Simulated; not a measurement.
Ga₂O₃ in space group Pnma (No. 62; Pearson symbol oP20) at seven volumes, PBE (plane waves, PAW), shape and atoms relaxed at each. One row is withheld.

```json
[
 {"V (Å³/atom)": "14.370", "P (GPa)": "?", "gap on the k-mesh (eV)": "?"},
 {"V (Å³/atom)": "14.844", "P (GPa)": "0.64", "gap on the k-mesh (eV)": "1.77"},
 {"V (Å³/atom)": "15.317", "P (GPa)": "0.29", "gap on the k-mesh (eV)": "1.78"},
 {"V (Å³/atom)": "15.791", "P (GPa)": "0.01", "gap on the k-mesh (eV)": "1.80"},
 {"V (Å³/atom)": "16.265", "P (GPa)": "-0.17", "gap on the k-mesh (eV)": "1.81"},
 {"V (Å³/atom)": "16.739", "P (GPa)": "-0.28", "gap on the k-mesh (eV)": "1.83"},
 {"V (Å³/atom)": "17.212", "P (GPa)": "-0.34", "gap on the k-mesh (eV)": "1.85"}
]
```

Problem. Fit the shown pressures and predict the withheld one.

Solution. P = (3/2)B₀(x^(7/2) − x^(5/2))[1 + (3/4)(B′ − 4)(x − 1)] with x = (V₀/V)^(2/3). Least squares on the six rows gives V₀ = 15.823 Å³/atom, B₀ = 7.1 GPa, B′ = 11.82. At V = 14.370, x = 1.0663 and P = 1.15 GPa. The run itself gave 1.17 GPa.

Problem. Do the same for the gap.

Solution. A parabola in y = ln(V/V₀) gives E_g = 1.80 + (0.5)y + (1)y² eV; at y = -0.0963 that is 1.76 eV. The run gave 1.76 eV.

A made-up cell: these elements were put on the sites of a structure type; neither database checked (COD, Materials Project) lists it. It is not the phase usual at ambient conditions (monoclinic β-Ga₂O₃, space group No. 12). The cell was relaxed with PBE under the symmetry of its start; its stability against distortions is not shown here. A crystal of weakly bound layers computed without a dispersion correction: the cell and the soft elastic constants depend strongly on that. Scalar-relativistic: spin–orbit coupling is off unless named, which matters more the heavier the elements.

Potentials: the later of the program's two PAW sets.
